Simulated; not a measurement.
Phonons of TaC (rock salt) at Γ, L = (0.5, 0.0, 0.0), X = (0.5, 0.5, 0.0).

TaC (rock salt)

```yaml
crystal:
  lattice:
    - [0.00000, 2.23115, 2.23115]
    - [2.23115, 0.00000, 2.23115]
    - [2.23115, 2.23115, 0.00000]
  atoms:
    - { symbol: C, position: [0.00000, 0.00000, 0.00000] }
    - { symbol: Ta, position: [0.50000, 0.50000, 0.50000] }
```

All values below come from r2SCAN (plane waves to 500 eV, PAW, scalar-relativistic). Harmonic phonons by density-functional perturbation theory on a 18×18×18 k mesh, in cm⁻¹ and rounded to 5; i marks imaginary ones, q is in fractions of the reciprocal vectors of the cell shown, and the three acoustic modes at Γ are left out. The program warned that its band solver left a few bands short of their tolerance. Spin-orbit coupling is left out, though Ta is heavy. TaC is run without spin polarisation. TaC was relaxed with its symmetry unable to fall.

```json
[
 {"q": "Γ", "wavenumbers (cm⁻¹)": "540 (×3)"},
 {"q": "L = (0.5, 0.0, 0.0)", "wavenumbers (cm⁻¹)": "70 (×2), 100, 620 (×2), 670"},
 {"q": "X = (0.5, 0.5, 0.0)", "wavenumbers (cm⁻¹)": "150 (×2), 170, 580 (×2), 610"}
]
```

The structure shows no imaginary mode at these points (lowest 70 cm⁻¹ at L = (0.5, 0.0, 0.0)); other wave vectors were not tested.

Highest mode: 670 cm⁻¹ at L = (0.5, 0.0, 0.0).
